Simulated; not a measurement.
With DFT-r²SCAN with PAW potentials, Co in the dhcp (α-La type) structure (P6_3/mmc) relaxes to a = 2.473 Å, c = 8.073 Å. Co on 2a has 12 nearest neighbours from 2.47 Å (cuboctahedral); Co on 2c has 12 nearest neighbours from 2.47 Å (anticuboctahedral).

Electronic character: metallic (no gap). The magnetic state found is ferromagnetic. The net moment is 1.79 μB per atom.

The bulk modulus is 218 GPa.

The workflow started from a Materials Project entry (that database holds measured and hypothetical structures alike). Its sites differ from those of the usual phase in this space group: another stacking or structure type. Symmetry was held in the r²SCAN relaxation; its stability against distortions is not shown here. Magnetic state: ferromagnetic, chosen from 5 collinear starts compared on coarse meshes (ties went to the first, and starts can fall back to one state), not a proven ground state. Other orbital occupations within this spin state were not tried. For itinerant 3d metals, meta-GGAs of the SCAN family and hybrids are commonly reported to give too large moments. Axis ratios of metals converge slowly with the k-mesh, so a and c are less sure than the volume.

Potentials: the later of the program's two PAW sets.
